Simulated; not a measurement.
ZrBi, relaxed from a wurtzite start to space group P6_3/mmc (read at 0.02 Å)

The computed numbers are results of PBE, scalar-relativistic (no spin polarisation) in a plane-wave PAW code at 420 eV, Γ-centred 8×8×6 mesh, 0.05 eV Gaussian smearing; PAW files: the program's generated set soft_2.

```yaml
crystal:
  lattice:
    - [5.11314, 0.00000, 0.00000]
    - [-2.55657, 4.42811, 0.00000]
    - [0.00000, 0.00000, 5.89369]
  atoms:
    - { symbol: Zr, position: [0.66667, 0.33333, 0.06260] }
    - { symbol: Zr, position: [0.33333, 0.66667, 0.56260] }
    - { symbol: Bi, position: [0.66667, 0.33333, 0.56260] }
    - { symbol: Bi, position: [0.33333, 0.66667, 0.06260] }
```

The start was a prototype's sites filled with these elements. The Crystallography Open Database lists the compound in space group Cmcm, so this is a trial structure.

The run above is the reference. The same cell was run again with other input settings; several of them aren't fit for production, so the rows show the settings' effect and aren't properties of the material.

```tsv
keys changed	outcome	ΔE (meV/atom)	P (GPa)	gap on the mesh (eV)	cell moment (μB)	largest force component (eV/Å)	SCF iterations	rough core-seconds	new warnings
none (reference)	converged	0.0	0.0	metal	–	0.000	–	–	–
basis.ecutwfc: 420 → "800 eV"	converged	-1.0	0.0	metal	–	0.000	6	22	–
kpoints.mp_grid.grid: [8, 8, 6] → [12, 12, 9]	converged	2.5	0.0	metal	–	0.000	6	29	–
accuracy: "medium"; kpoints.mp_grid.grid: [8, 8, 6] → [10, 10, 8]; basis.xc_grid: 3	converged	2.2	0.0	metal	–	0.000	6	15	–
basis.ecutrho_ratio: 4 → 6; scf.occupations.width: 0.05 → null; scf.occupations.method: "gaussian" → "tetrahedron"	converged	0.3	0.0	metal	–	0.000	7	10	band table not solved further; tetrahedron derivatives may miss energy slope
hamiltonian.pseudopotentials: {"kind": "nc"}; basis.ecutwfc: 420 → "200 eV"; hamiltonian.hubbard: {"sites": [{"species": "Zr", "l": "d", "u_eff": 1.0}], "double_counting": "amf"}	converged	–	6.4	metal	–	0.000	10	9	cutoff below recommended; filled band counts differ across k points
scf.occupations.method: "gaussian" → "fermi_dirac"; scf.occupations.width: 0.05 → 0.01	converged	0.1	0.0	metal	–	0.000	7	9	–
scf.mixing.algorithm: "anderson"; scf.mixing.beta: 0.9; scf.mixing.ndim: 8; scf.initial_density.chi_scale: 0.1	converged	0.0	0.0	metal	–	0.000	8	10	–
```

ΔE is the energy with the smearing extrapolated to zero. It is left out where the change alters the Hamiltonian or the spin treatment. The varied runs start from atomic densities (corrected by the program's trained start where that serves), with the default search for lower states unless a row changes it.

Q: What happens with these changes: scf.occupations.width: 0.05 → null; scf.occupations.method: "gaussian" → "tetrahedron_uncorrected"; hamiltonian.dispersion: "d4"?

A: outcome converged, P (GPa) -0.8, gap on the mesh (eV) metal, largest force component (eV/Å) 0.000, SCF iterations 7, rough core-seconds 9, new warnings band table not solved further; dispersion switch in reach.

Other pseudopotential files need their own cutoff; where it is too low, pressure and moments show the cutoff and not the files.

The pair part of a dispersion correction pulls inward (a three-body part mostly pushes out), and in metals and ionic crystals with large ions it often overbinds.

1 further run (cut off, refused for memory, with changed atoms or starts, or in doubt) is left out.

Of the reference: These numbers lack spin–orbit coupling.

Hardware used for the timed runs behind this: 2 threads of Arm Neoverse V2. The hosts were shared, and the program was a development build.
